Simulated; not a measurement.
Na₂S:
```cif
data_Na8S4
_chemical_formula_sum 'Na8 S4'
_space_group_name_H-M_alt 'Fm-3m'
_space_group_IT_number 225
_space_group_name_Hall '-F 4 2 3'
_cell_length_a 6.56801
_cell_length_b 6.56801
_cell_length_c 6.56801
_cell_angle_alpha 90.000
_cell_angle_beta 90.000
_cell_angle_gamma 90.000
loop_
_atom_site_label
_atom_site_type_symbol
_atom_site_symmetry_multiplicity
_atom_site_Wyckoff_symbol
_atom_site_fract_x
_atom_site_fract_y
_atom_site_fract_z
_atom_site_occupancy
Na1 Na 8 c 0.25000 0.25000 0.25000 1
S1 S 4 a 0.00000 0.00000 0.00000 1
```
(The calculation used a cell of 3 atoms; values per cell refer to that cell.)

Relaxed with PBE.

Task: Decompose the optical modes at the zone centre into irreducible representations, and say which are infrared and Raman allowed.

Result: Point group m-3m: Γ_opt = T1u + T2g. Infrared: T1u. Raman: T2g.

Task: Assign frequencies (DFPT, PBE (plane waves, PAW); without the LO–TO term).

Result: T2g 183, T1u 197 cm⁻¹.

Symmetry was held in the PBE relaxation; phonons on a q-mesh show no instability.

Potentials: the later of the program's two PAW sets.
